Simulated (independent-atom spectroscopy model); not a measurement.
Calculated thin-foil intensities (RBEB ionisation, xraylib yields and rates) for an ideal detector. Only a fixed set of main lines is modelled (Kα, Kβ; from Sc Lℓ, Lη, Lα, Lβ1-4,6,15, Lγ1-3; from Gd Mα and Mβ, which are rough), and Siegbahn partners within 80 eV are merged at their weighted mean. Lines under 0.5 % are left out. Conditions: 120 keV beam, spectrum up to 10 keV.

Problem. Which composition gives this spectrum?

```
energy (keV)  relative intensity
       0.811                 2.3
       0.831                0.53
       0.930                36.5
       0.949                 9.4
       1.023                 1.8
       1.041                25.9
       1.792                 1.5
       1.876                0.51
       2.042                37.9
       2.124                15.6
       2.196                 2.5
       2.307               100.0
       2.464                 6.2
       8.041                31.6
       8.905                 4.2
```

In this model the signal per atom, relative to the largest, is 0.964 for the peak at 0.930, 0.684 for the peak at 1.041, 1.00 for the peak at 2.042, 0.880 for the peak at 2.307.

A. Na₂Zr₂CuS₆
B. Na₂ZrCu₂S₄
C. Na₂Zr₂CuS₅
D. NaZrCuS₃

Solution. D. Assignments: 0.811 Cu Lℓ, 0.831 Cu Lη, 0.930 Cu Lα1,2, 0.949 Cu Lβ1, 1.023 Cu Lβ3,4, 1.041 Na Kα1,2, 1.792 Zr Lℓ, 1.876 Zr Lη, 2.042 Zr Lα1,2, 2.124 Zr Lβ1, 2.196 Zr Lβ3,4, 2.307 S Kα1,2, 2.464 S Kβ1,3, 8.041 Cu Kα1,2, 8.905 Cu Kβ1,3. Intensity over signal per atom gives Cu 36.5/0.964 ≈ 38, Na 25.9/0.684 ≈ 38, Zr 37.9/1.00 ≈ 38, S 100.0/0.880 ≈ 110, in the ratio 1 : 1 : 1 : 3.
